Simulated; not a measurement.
Starting cell, Sn (beta-Sn type, space group I4_1/amd):

```yaml
crystal:
  lattice:
    - [-2.97355, 2.97355, 1.60610]
    - [2.97355, -2.97355, 1.60610]
    - [2.97355, 2.97355, -1.60610]
  atoms:
    - { symbol: Sn, position: [0.75000, 0.25000, 0.50000] }
    - { symbol: Sn, position: [0.00000, 0.00000, 0.00000] }
```

In this cell atom 1 (Sn, nearest neighbour Sn at 3.080 Å; its periodic images, 3.21 Å or more away, move with it) is moved by u·(1.000, 0.000, 0.000) + v·(0.000, 1.000, 0.000); the rest is frozen.

Level of theory: PBE (plane waves to 420 eV, PAW, scalar-relativistic). k mesh 13×13×13 (Γ-centred), Fermi-Dirac smearing 0.05 eV. Energies are smeared free energies. Stress and pressure are positive under compression. With partly filled bands, energies and forces of such displacements shift with the k mesh and the smearing. Sn was relaxed with its symmetry unable to fall. The PAW data are the program's earlier set. ΔE is measured from the undisplaced structure. Axes are in Å.

ΔE (eV/cell), with u across and v down:

| v \ u | -0.770 | -0.385 | 0.000 | 0.385 | 0.770 |
|---|---|---|---|---|---|
| -0.770 | 2.138 | 1.714 | 1.742 | 1.714 | 2.138 |
| -0.385 | 1.714 | 0.502 | 0.280 | 0.502 | 1.714 |
| 0.000 | 1.742 | 0.280 | 0.000 | 0.280 | 1.742 |
| 0.385 | 1.714 | 0.502 | 0.280 | 0.502 | 1.714 |
| 0.770 | 2.138 | 1.714 | 1.742 | 1.714 | 2.138 |

P (GPa), with u across and v down:

```tsv
v \ u	-0.770	-0.385	0.000	0.385	0.770
-0.770	19.6	15.3	14.8	15.3	19.6
-0.385	15.3	5.4	3.0	5.4	15.3
0.000	14.8	3.0	0.0	3.0	14.8
0.385	15.3	5.4	3.0	5.4	15.3
0.770	19.6	15.3	14.8	15.3	19.6
```

Derived quantities:

```
Property                                                                                                                                                                    Result
------------------------------------------------------  --------------------------------------------------------------------------------------------------------------------------
Lowest place on the grid                                                                                                                     u = 0.000 Å, v = 0.000 Å (0 meV/cell)
Highest place on the grid, met at several equal points  u = -0.770 Å, v = -0.770 Å; u = 0.770 Å, v = -0.770 Å; u = -0.770 Å, v = 0.770 Å; u = 0.770 Å, v = 0.770 Å (2138 meV/cell)
```

(For displaced atoms, the force is minus the slope of the energy, and its curvature is a force constant, which sets phonon frequencies.)
